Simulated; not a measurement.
Input:

Input:
```yaml
crystal:
  lattice:
    - [3.2279451859, 0.0, 0.0]
    - [-1.613972593, 2.7954825331, 0.0]
    - [0.0, 0.0, 4.9859400953]
  atoms:
    - { symbol: Sc, position: [0.3333333333, 0.6666666667, 0.75] }
    - { symbol: Sc, position: [0.6666666667, 0.3333333333, 0.25] }
kpoints:
  mp_grid: { grid: [15, 15, 8] }
basis: { xc_grid: 2 }
hamiltonian:
  xc: lda
  pseudopotentials: { paw: { folder: ./paw }, kind: paw }
scf:
  occupations: { method: gaussian, width: 0.1 }
relax:
  f_tol: 0.01
  max_steps: 60
  cell: { stress_tol: 0.008 }
output: { eigenvalues: true }
```

Output (shortened):

```
Pseudopotential: Sc, paw, valence charge 11
Functional definition: SPW92
Crystal: 2 atoms, lattice volume = 44.991 Å³
Basis set: ecut = 420 eV, 881 PW (Γ), exchange–correlation on 48×48×72 points (8 copies of the dense FFT grid, shifted against one another)
Bands: 15, of which v1, the nominal top of the filled ones, is band 11 counted from 1 (10 counted from 0)
Symmetry: 24 space group operations
Space group: P63/mmc (ITA 194), of the structure as read, at distance tolerance 3.6e-5 Å
k-points: 135 of 1800
SCF iter   1: F=—  HF=-4178.157499 eV  |F-HF|=—  |Δ(HF+E_count)|=         —  Δρ=2.41e-2  dr2=3.14e-1  ethr=3.10e-3  ⟨swp⟩=3.1  Hψ=7863  notcnv=0
preconditioner: auto → none
SCF iter   2: F=—  HF=-4178.074723 eV  |F-HF|=—  |Δ(HF+E_count)|=   8.28e-2  Δρ=1.33e-2  dr2=1.05e-1  ethr=1.43e-3  ⟨swp⟩=2.0  Hψ=3576  notcnv=0  defer=18
SCF iter   3: F=—  HF=-4178.037331 eV  |F-HF|=—  |Δ(HF+E_count)|=   3.74e-2  Δρ=9.20e-4  dr2=2.45e-4  ethr=4.77e-4  ⟨swp⟩=3.0  Hψ=3841  notcnv=0  defer=18
SCF iter   4: F=—  HF=-4178.037570 eV  |F-HF|=—  |Δ(HF+E_count)|=   2.40e-4  Δρ=7.43e-5  dr2=1.88e-6  ethr=1.11e-6  ⟨swp⟩=2.2  Hψ=2737  notcnv=0  defer=18
SCF iter   5: F=—  HF=-4178.037571 eV  |F-HF|=—  |Δ(HF+E_count)|=   4.16e-7  Δρ=1.48e-5  dr2=8.02e-8  ethr=8.54e-9  ⟨swp⟩=2.0  Hψ=2419  notcnv=0  defer=18
SCF iter   6: F=-4178.037571 eV  HF=-4178.037571 eV  |F-HF|=3.14e-10  |Δ(HF+E_count)|=   3.09e-8  Δρ=1.74e-6  dr2=7.82e-10  ethr=3.64e-10  ⟨swp⟩=2.5  Hψ=7723  notcnv=0
SCF 1 converged in 6 iterations: F = -4178.037571 eV  dr2 = 7.82e-10
relax step   1: F+E_penalty+E_count = -4178.03757086 eV  Δ(F+E_penalty+E_count) = +0.000e0 eV  max|allowed force component| = 1.203e-16 eV/Å  Δτ_max = 0.0000 Å  P = +0.052 GPa  Ω = 44.991 Å³  (6 SCF iters, dr2 threshold 1.00e-7 eV, accepted)
Crystal: 2 atoms, lattice volume = 45.045 Å³
Basis set: ecut = 420 eV, 905 PW (Γ), exchange–correlation on 48×48×72 points (8 copies of the dense FFT grid, shifted against one another)
iter 1 solved again at ethr=8.11e-10 eV; its pass at ethr=3.10e-3 eV (dr2=1.78e-7 eV) is discarded
SCF iter   1: F=—  HF=-4178.037576 eV  |F-HF|=—  |Δ(HF+E_count)|=         —  Δρ=2.43e-5  dr2=2.56e-7  ethr=8.11e-10  ⟨swp⟩=2.4  Hψ=13424  notcnv=0
preconditioner: auto → none
SCF iter   2: F=—  HF=-4178.037576 eV  |F-HF|=—  |Δ(HF+E_count)|=   7.10e-8  Δρ=8.55e-6  dr2=2.27e-8  ethr=8.11e-10  ⟨swp⟩=3.0  Hψ=3573  notcnv=0
iter 3 did not close the SCF: its close was put off for the readings that it lacked (scf_convergence_deferred on its scf_iter line)
SCF iter   3: F=-4178.037576 eV  HF=-4178.037576 eV  |F-HF|=4.16e-10  |Δ(HF+E_count)|=  9.08e-10  Δρ=2.07e-6  dr2=1.07e-9  ethr=1.03e-10  ⟨swp⟩=2.0  Hψ=2352  notcnv=0
iter 4 did not close the SCF: its close was put off for the readings that it lacked (scf_convergence_deferred on its scf_iter line)
SCF iter   4: F=-4178.037576 eV  HF=-4178.037576 eV  |F-HF|=4.55e-12  |Δ(HF+E_count)|=  4.95e-10  Δρ=2.63e-7  dr2=2.62e-11  ethr=4.87e-12  ⟨swp⟩=1.9  Hψ=2345  notcnv=0
iter 5 did not close the SCF: its close was put off for the readings that it lacked (scf_convergence_deferred on its scf_iter line)
SCF iter   5: F=-4178.037576 eV  HF=-4178.037576 eV  |F-HF|=0.00e0  |Δ(HF+E_count)|=  9.09e-12  Δρ=2.27e-8  dr2=1.35e-13  ethr=1.00e-12  ⟨swp⟩=1.0  Hψ=2026  notcnv=0
SCF iter   6: F=-4178.037576 eV  HF=-4178.037576 eV  |F-HF|=9.09e-13  |Δ(HF+E_count)|=  9.09e-13  Δρ=3.88e-9  dr2=3.93e-15  ethr=1.00e-12  ⟨swp⟩=1.0  Hψ=4609  notcnv=0
SCF 2 converged in 6 iterations: F = -4178.037576 eV  dr2 = 3.93e-15
relax step   2: F+E_penalty+E_count = -4178.03757637 eV  Δ(F+E_penalty+E_count) = -5.507e-6 eV  max|allowed force component| = 7.401e-17 eV/Å  Δτ_max = 0.0000 Å  P = -0.023 GPa  Ω = 45.045 Å³  energy of the carried Pulay correction = -3.381e-6 eV  (6 SCF …
Crystal: 2 atoms, lattice volume = 45.029 Å³
iter 1 solved again at ethr=3.07e-11 eV; its pass at ethr=3.10e-3 eV (dr2=6.76e-9 eV) is discarded
SCF iter   1: F=—  HF=-4178.037579 eV  |F-HF|=—  |Δ(HF+E_count)|=         —  Δρ=4.90e-6  dr2=1.11e-8  ethr=3.07e-11  ⟨swp⟩=2.1  Hψ=13316  notcnv=0
preconditioner: auto → none
iter 2 did not close the SCF: its close was put off for the readings that it lacked (scf_convergence_deferred on its scf_iter line)
SCF iter   2: F=-4178.037579 eV  HF=-4178.037579 eV  |F-HF|=2.92e-10  |Δ(HF+E_count)|=   4.15e-9  Δρ=1.54e-6  dr2=6.83e-10  ethr=3.07e-11  ⟨swp⟩=2.9  Hψ=3595  notcnv=0
iter 3 did not close the SCF: its close was put off for the readings that it lacked (scf_convergence_deferred on its scf_iter line)
SCF iter   3: F=-4178.037579 eV  HF=-4178.037579 eV  |F-HF|=1.91e-11  |Δ(HF+E_count)|=  1.72e-10  Δρ=4.16e-7  dr2=4.01e-11  ethr=3.11e-12  ⟨swp⟩=2.0  Hψ=2370  notcnv=0
iter 4 did not close the SCF: its close was put off for the readings that it lacked (scf_convergence_deferred on its scf_iter line)
SCF iter   4: F=-4178.037579 eV  HF=-4178.037579 eV  |F-HF|=1.82e-12  |Δ(HF+E_count)|=  2.46e-11  Δρ=4.74e-8  dr2=9.00e-13  ethr=1.00e-12  ⟨swp⟩=1.8  Hψ=2276  notcnv=0
iter 5 did not close the SCF: its close was put off for the readings that it lacked (scf_convergence_deferred on its scf_iter line)
SCF iter   5: F=-4178.037579 eV  HF=-4178.037579 eV  |F-HF|=0.00e0  |Δ(HF+E_count)|=  1.82e-12  Δρ=2.32e-9  dr2=1.28e-15  ethr=1.00e-12  ⟨swp⟩=1.0  Hψ=2025  notcnv=0
SCF iter   6: F=-4178.037579 eV  HF=-4178.037579 eV  |F-HF|=9.09e-13  |Δ(HF+E_count)|=    0.00e0  Δρ=5.31e-10  dr2=6.88e-17  ethr=1.00e-12  ⟨swp⟩=1.0  Hψ=4594  notcnv=0
SCF 3 converged in 6 iterations: F = -4178.037579 eV  dr2 = 6.88e-17
relax step   3: F+E_penalty+E_count = -4178.03757860 eV  Δ(F+E_penalty+E_count) = -2.227e-6 eV  max|allowed force component| = 3.701e-17 eV/Å  Δτ_max = 0.0000 Å  P = -0.001 GPa  Ω = 45.029 Å³  energy of the carried Pulay correction = -2.390e-6 eV  (6 SCF …
Crystal: 2 atoms, lattice volume = 45.029 Å³
iter 1 solved again at ethr=7.23e-10 eV; its pass at ethr=3.10e-3 eV (dr2=1.59e-7 eV) is discarded
SCF iter   1: F=—  HF=-4178.037581 eV  |F-HF|=—  |Δ(HF+E_count)|=         —  Δρ=1.32e-5  dr2=1.63e-9  ethr=7.23e-10  ⟨swp⟩=3.0  Hψ=14185  notcnv=0
preconditioner: auto → none
SCF iter   2: F=—  HF=-4178.037581 eV  |F-HF|=—  |Δ(HF+E_count)|=   4.64e-8  Δρ=6.60e-6  dr2=4.07e-10  ethr=7.40e-12  ⟨swp⟩=1.0  Hψ=2025  notcnv=0
SCF iter   3: F=—  HF=-4178.037581 eV  |F-HF|=—  |Δ(HF+E_count)|=   1.55e-8  Δρ=4.98e-8  dr2=1.00e-12  ethr=1.85e-12  ⟨swp⟩=1.0  Hψ=2025  notcnv=0
iter 4 did not close the SCF: its close was put off for the readings that it lacked (scf_convergence_deferred on its scf_iter line)
SCF iter   4: F=-4178.037581 eV  HF=-4178.037581 eV  |F-HF|=9.09e-13  |Δ(HF+E_count)|=    0.00e0  Δρ=3.48e-9  dr2=4.86e-15  ethr=4.56e-15 (applied; sched 1.00e-12)  ⟨swp⟩=2.2  Hψ=3306  notcnv=0
iter 5 did not close the SCF: its close was put off for the readings that it lacked (scf_convergence_deferred on its scf_iter line)
SCF iter   5: F=-4178.037581 eV  HF=-4178.037581 eV  |F-HF|=9.09e-13  |Δ(HF+E_count)|=  9.09e-13  Δρ=5.54e-10  dr2=9.18e-17  ethr=2.33e-15 (applied; sched 1.00e-12)  ⟨swp⟩=1.0  Hψ=2025  notcnv=0
iter 6 did not close the SCF: its close was put off for the readings that it lacked (scf_convergence_deferred on its scf_iter line)
SCF iter   6: F=-4178.037581 eV  HF=-4178.037581 eV  |F-HF|=0.00e0  |Δ(HF+E_count)|=  9.09e-13  Δρ=4.50e-11  dr2=5.84e-19  ethr=2.33e-15 (applied; sched 1.00e-12)  ⟨swp⟩=1.0  Hψ=2025  notcnv=0
iter 7 did not close the SCF: its close was put off for the readings that it lacked (scf_convergence_deferred on its scf_iter line)
SCF iter   7: F=-4178.037581 eV  HF=-4178.037581 eV  |F-HF|=9.09e-13  |Δ(HF+E_count)|=    0.00e0  Δρ=7.81e-12  dr2=0.0  ethr=2.33e-15 (applied; sched 1.00e-12)  ⟨swp⟩=1.0  Hψ=2025  notcnv=0
SCF iter   8: F=-4178.037581 eV  HF=-4178.037581 eV  |F-HF|=0.00e0  |Δ(HF+E_count)|=    0.00e0  Δρ=8.15e-13  dr2=0.0  ethr=1.00e-12  ⟨swp⟩=1.0  Hψ=4590  notcnv=0
SCF 4 converged in 8 iterations: F = -4178.037581 eV  dr2 = 0.0
relax step   4: F+E_penalty+E_count = -4178.03758070 eV  Δ(F+E_penalty+E_count) = -2.110e-6 eV  max|allowed force component| = 7.401e-17 eV/Å  Δτ_max = 0.0000 Å  P = -0.001 GPa  Ω = 45.029 Å³  stress off target by 3.78e-3 GPa  SCF on the basis re-selected at …
basis re-selected at this cell: Δ(F+E_penalty+E_count) = -2.110e-6 eV, ΔP = +0.000 GPa vs the last step
the relaxation is at rest under the 24 symmetry operations that the run kept from its start: a minimum is not shown …
SCF converged after 8 iterations
Stability not checked: this state was not tested for a lower state beside it, because too few of the mixer's solves of this state at the end of the SCF gave a …
Free energy (F): -4178.037581 eV
Harris-Foulkes:  -4178.037581 eV  (|F-HF|=0.00e0)
Internal energy: -4178.020315 eV  (E = F + TS)
E sigma→0 (E₀):  -4178.028948 eV
Entropy (-TS):   -0.017266 eV (-8.633 meV/atom)
Fermi energy:    9.894663 eV
--- Per-component energies (eV) ---
  E_band       = -315.138381
  E_kinetic    = 415.781494
  E_local      = -1627.251515  (includes V_loc(G=0)·N_el)
  E_nonlocal   = 293.526704
  E_hartree    = 580.317988
  E_xc         = -169.606006
  E_vxc        = -209.770426  (∫ρ·V_xc dr)
  E_paw        = -1890.061572  (= ΣΔE_a)
  E_vpaw       = -348.060672  (= ΣTr[D̂ρ^β])
  E_aug_tail   = 0.000059  (compensation charges beyond the density's cutoff)
  E_ewald      = -1781.337312
  E_core_change = 0.609846  (= ΣΔE_core)
  E_smearing   = -0.017266  (= −TS)
  E_closure    = 0.000000  (closes the sum)
  Σ components = -4178.037581   (vs F -4178.037581, Δ=0.00e0)
  [band-id]    e_kinetic+e_local+e_nonlocal+2·e_hartree+e_vxc+e_vpaw+e_augmentation_tail = -315.138381   (vs E_band -315.138381, Δ=-1.02e-11)
--- Forces (eV/Å), atoms counted from 1 ---
  atom   1  Sc     0.00000000     0.00000000     0.00000000
  atom   2  Sc     0.00000000     0.00000000     0.00000000
  max |Σ_I F_I| component: 0.00e0 eV/Å
--- Stress (GPa, compression-positive) ---
       -0.000185       0.000000       0.000000
        0.000000      -0.000185       0.000000
        0.000000       0.000000      -0.003783
  P = ⅓ Tr σ = -0.0014 GPa (-0.014 kbar)
--- Band table (eV; the first three rows and the last of 135) ---
  k-point 0: bands = ["-38.7991", "-38.6862", "-17.9967", "-17.5186", "-17.5186", "-17.4234", "-17.4234", "-17.3796", "4.6716", "8.1417", "10.8978", "11.5319", "11.5319", "11.8925", "12.0540"]
  k-point 1: bands = ["-38.7949", "-38.6905", "-17.9742", "-17.5150", "-17.5150", "-17.4271", "-17.4271", "-17.4042", "4.7885", "8.0341", "10.7884", "11.4631", "11.4631", "11.8122", "11.9747"]
  k-point 2: bands = ["-38.7827", "-38.7029", "-17.9098", "-17.5047", "-17.5047", "-17.4737", "-17.4374", "-17.4374", "5.1295", "7.6700", "10.6459", "11.3692", "11.3692", "11.5885", "11.7872"]
  k-point 134: bands = ["-38.6882", "-38.6882", "-17.8688", "-17.8688", "-17.7154", "-17.7154", "-17.4792", "-17.4792", "9.4526", "9.4526", "9.7044", "9.7044", "10.2664", "10.2664", "12.4508"]
--- Relaxed structure (3 steps of the walk, 3 accepted, 1 SCFs on fresh bases) ---
  F+E_penalty+E_count = -4178.03758070 eV   max|allowed force component| = 7.401e-17 eV/Å   (the final SCF, on the basis selected at the relaxed cell)
  cell:  # Å, volume = 45.0293 Å³
    - [3.2295780297262264, 2.8882090774067067e-11, 0.0]
    - [-1.6147890148881259, 2.7968966172325658, 0.0]
    - [0.0, 0.0, 4.985092481296427]
  atoms:
    - { symbol: Sc, position: [0.3333333333333333, 0.6666666666666666, 0.7499999999999999] }
    - { symbol: Sc, position: [0.6666666666666666, 0.33333333333333326, 0.24999999999999997] }
```

Cost: roughly 18 core-seconds on shared cores.

Space group P6_3/mmc (hcp (Mg type)). The LDA relaxation kept the symmetry of its start. The run is not spin-polarised.

Potentials: the earlier of the program's two PAW sets. The files were generated under PBE; for other functionals the program regenerates the frozen cores, and for LDA and PBEsol the local potential too.

The program is a plane-wave DFT code.
